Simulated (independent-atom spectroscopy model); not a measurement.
Computed as the mass-weighted sum of elemental attenuation coefficients from the Elam tables.

Q: What fraction of a narrow beam of 20 keV photons passes 0.026 mm of Ac₃In (density 8.547 g/cm³)?

A: The formula mass is 795.8 g/mol (xraylib weights).

| element | atoms | mass fraction | μ/ρ (cm²/g) | product |
| --- | --- | --- | --- | --- |
| Ac | 3 | 0.8557 | 106.1 | 90.83 |
| In | 1 | 0.1443 | 20.44 | 2.949 |

The sum is μ/ρ = 93.78 cm²/g, so μ = 801.5 cm⁻¹ and the transmission is exp(−μt) = 0.124.
